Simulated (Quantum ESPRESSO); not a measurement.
## Band energies of MgWO₄

```xyz
12
Lattice="4.6851 0.0000 0.0000 0.0000 5.6897 0.0000 -0.0473 0.0000 4.9383" Properties=species:S:1:pos:R:3 pbc="T T T"
O      1.1658     2.1469     4.4469
O      3.4719     3.5428     0.4914
O      3.4483     2.1469     2.9606
O      1.1895     3.5428     1.9778
O      0.9695     5.0759     4.6165
O      3.6683     0.6139     0.3218
O      3.6446     5.0759     2.7910
O      0.9931     0.6139     2.1473
Mg     2.3307     1.8816     1.2346
Mg     2.3070     3.8081     3.7037
W     -0.0118     4.6590     1.2346
W     -0.0355     1.0307     3.7037
```

PBEsol (Quantum ESPRESSO, PseudoDojo norm-conserving, 84 Ry, no spin-orbit coupling); path ΓYHCEM1AXH1,MDZ,YD; energies in eV from the valence-band maximum.

```
k (1/Å)  point  band 44  band 45  band 46  band 47  band 48  band 49  band 50  band 51
-------  -----  -------  -------  -------  -------  -------  -------  -------  -------
0.00         Γ    -0.72    -0.65    -0.55    -0.07    -0.06     3.56     3.75     3.98
0.42              -0.70    -0.61    -0.44    -0.29    -0.15     3.78     3.87     3.95
0.64         Y    -0.85    -0.44    -0.44    -0.31    -0.31     3.91     3.91     4.03
0.86              -0.92    -0.55    -0.45    -0.29    -0.21     3.83     3.91     4.01
1.30         H    -0.84    -0.68    -0.67    -0.20    -0.20     3.84     3.85     4.12
1.30         C    -0.85    -0.67    -0.67    -0.20    -0.20     3.84     3.84     4.12
1.85         E    -0.91    -0.89    -0.89    -0.35    -0.35     3.83     3.83     4.13
1.85        M1    -0.91    -0.89    -0.88    -0.35    -0.34     3.82     3.84     4.12
2.27              -0.88    -0.74    -0.59    -0.28    -0.23     3.51     4.03     4.03
2.48         A    -0.94    -0.70    -0.47    -0.32    -0.13     3.54     3.93     3.96
2.67              -0.91    -0.85    -0.55    -0.29    -0.08     3.58     3.88     3.92
3.03         X    -0.98    -0.75    -0.40    -0.23     0.00     3.74     3.77     3.79
3.24              -0.91    -0.74    -0.56    -0.14    -0.07     3.61     3.85     3.95
3.66        H1    -0.84    -0.68    -0.67    -0.20    -0.20     3.84     3.85     4.12
3.66         M    -0.91    -0.89    -0.88    -0.35    -0.34     3.82     3.84     4.12
4.00              -0.88    -0.81    -0.68    -0.51    -0.17     3.70     3.84     4.12
4.33         D    -0.93    -0.53    -0.53    -0.44    -0.44     3.77     3.77     4.18
4.81              -1.02    -0.85    -0.81    -0.28    -0.15     3.38     3.93     4.20
4.97         Z    -0.98    -0.88    -0.73    -0.28    -0.09     3.33     3.90     4.19
4.97         Y    -0.85    -0.44    -0.44    -0.31    -0.31     3.91     3.91     4.03
5.52         D    -0.93    -0.53    -0.53    -0.44    -0.44     3.77     3.77     4.18
```

The PBEsol gap is indirect, 3.33 eV, from X to Z; the smallest direct gap is 3.42 eV.

Without spin-orbit coupling, band edges of such heavy elements can be off by tenths of an eV.

Geometry of the Materials Project entry, not relaxed at this level.

The structure is a Materials Project entry; no match was found in the copy of COD used, and its stability was not checked.
